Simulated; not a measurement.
TaRe$_{3}$:
```
CELL_PARAMETERS angstrom
     -1.97697     1.97697     3.97689
      1.97697    -1.97697     3.97689
      1.97697     1.97697    -3.97689
ATOMIC_POSITIONS crystal
  Re 0.50000 0.50000 0.00000
  Re 0.75000 0.25000 0.50000
  Re 0.25000 0.75000 0.50000
  Ta 0.00000 0.00000 0.00000
```

Relaxed with r²SCAN. Special points in fractions of this cell's reciprocal vectors: Γ (0.000, 0.000, 0.000); X (0.000, 0.000, 0.500); P (0.250, 0.250, 0.250); N (0.000, 0.500, 0.000); M (0.500, 0.500, -0.500); S (0.312, 0.688, -0.312); S0 (-0.312, 0.312, 0.312); R (-0.124, 0.124, 0.500); G (0.500, 0.500, -0.124).

Task: List the band energies nearest the Fermi level at these points for the unnamed program at the r²SCAN level (PAW).

Result: In eV from the Fermi level; about four levels below and three above (degenerate sets whole), none deeper than 8.9 eV; points with the same levels are listed once.

```json
[
 {"k": "Γ", "below": "-2.69 -2.69 -1.33 -1.03 -1.03", "above": "0.33 0.92 2.06"},
 {"k": "X", "below": "-1.51 -1.30 -1.06 -0.11", "above": "0.32 0.56 1.07"},
 {"k": "P", "below": "-1.00 -0.60 -0.60 -0.18", "above": "2.74 3.85 3.85"},
 {"k": "N", "below": "-2.86 -2.54 -1.95 -1.24", "above": "0.51 0.52 0.65"},
 {"k": "M", "below": "-4.06 -3.45 -1.06 -0.32", "above": "0.54 0.54 1.49 1.49"},
 {"k": "S", "below": "-2.15 -1.92 -1.35 -0.58", "above": "0.11 0.57 0.88"},
 {"k": "R", "below": "-1.17 -1.10 -0.79 -0.31", "above": "0.91 1.57 1.83"}
]
```

Space group I4/mmm. The cell is a constructed one: a structure type filled with these elements; neither database checked (COD, Materials Project) lists it. Its standing as an ambient phase is unchecked. Symmetry was held in the r²SCAN relaxation; whether a distortion lowers the energy is not shown. No spin polarisation was allowed. Spin–orbit coupling is left out wherever it is not named.

Potentials: the earlier of the program's two PAW sets. The files were generated under PBE; for other functionals the program regenerates the frozen cores, and for LDA and PBEsol the local potential too.
